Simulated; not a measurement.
How far is this In₂GaP₃ from the hull?

Computed with DFT PBE, scalar-relativistic, plane waves, PAW. Settings: cutoff 420 eV, Γ-centred meshes spaced at most about 0.3 Å⁻¹, and about 0.25 Å⁻¹ or finer for metals (2π included), Gaussian smearing. No spin polarisation.

Formation energies are uncorrected and refer to the elements' standard structures at the same level. The references include black phosphorus.

All energies are static (0 K, no zero-point motion). The reference form of P is held partly by dispersion forces, which this level lacks.

The competitors are the elements and 6 reference phases of this chemical system (from databases or known types: GaP, In3Ga, InGa, InGaP2, InP, InP3), relaxed at the same level; other known phases may be missing.

The candidate was reached from: random cell.

```yaml
crystal:
  lattice:
    - [2.68508, 1.55023, 5.47456]
    - [-2.68508, 1.55023, 5.47456]
    - [0.00000, -3.10046, 5.47456]
  atoms:
    - { symbol: In, position: [0.19099, 0.19099, 0.19099] }
    - { symbol: In, position: [0.80901, 0.80901, 0.80901] }
    - { symbol: Ga, position: [0.00000, 0.00000, 0.00000] }
    - { symbol: P, position: [0.50000, 0.50000, 0.00000] }
    - { symbol: P, position: [0.00000, 0.50000, 0.50000] }
    - { symbol: P, position: [0.50000, 0.00000, 0.50000] }
```

Question: Into what would it decompose?

Answer: Its formation energy is 0.308 eV/atom. The lowest competing mixture at this composition is this:

```
phase      space group             source  share of atoms  ΔE_f (eV/atom)
  GaP  F-43m (No. 216)  Materials Project          0.3333          -0.432
  InP  F-43m (No. 216)  Materials Project          0.6667          -0.245
```

The mixture lies at -0.307 eV/atom, and the candidate lies 0.61 eV/atom above it. The candidate matches no cell in the subsets of the Crystallography Open Database and the Materials Project at hand. A phase this far over the hull is unlikely to be made.
